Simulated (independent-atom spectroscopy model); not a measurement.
Li₃Co₂SnO₆: electron-excited X-ray lines

Material: Li₃Co₂SnO₆, density 4.977 g/cm³ (from a DFT-relaxed cell). Calculated thin-foil intensities (RBEB ionisation, xraylib yields and rates) for an ideal detector. Only a fixed set of main lines is modelled (Kα, Kβ; from Sc Lℓ, Lη, Lα, Lβ1-4,6,15, Lγ1-3; from Gd Mα and Mβ, which are rough), and Siegbahn partners within 80 eV are merged at their weighted mean. Lines under 0.5 % are left out.

Conditions: 120 keV beam, spectrum up to 20 keV.

| energy (keV) | assignment | relative intensity |
| --- | --- | --- |
| 0.525 | O Kα1,2 | 100.0 |
| 0.678 | Co Lℓ | 4.7 |
| 0.693 | Co Lη | 1.2 |
| 0.776 | Co Lα1,2 | 53.5 |
| 0.791 | Co Lβ1 | 15.3 |
| 0.866 | Co Lβ3,4 | 3.0 |
| 3.045 | Sn Lℓ | 1.1 |
| 3.443 | Sn Lα1,2 | 30.0 |
| 3.663 | Sn Lβ1 | 12.7 |
| 3.734 | Sn Lβ3,4 | 5.3 |
| 3.905 | Sn Lβ2,15 | 3.6 |
| 4.132 | Sn Lγ1 | 1.5 |
| 4.376 | Sn Lγ2,3 | 1.0 |
| 6.925 | Co Kα1,2 | 59.0 |
| 7.649 | Co Kβ1,3 | 8.0 |

**Question.** How do the shares of the listed intensity compare with the atomic fractions?

**Answer.** Co: 48.2 % of the intensity, 16.7 % of the atoms; O: 33.3 % of the intensity, 50.0 % of the atoms; Sn: 18.4 % of the intensity, 8.3 % of the atoms. Ionisation cross sections and fluorescence yields differ from line to line. No peak is listed for Li (not excited, outside the range or under the cut).
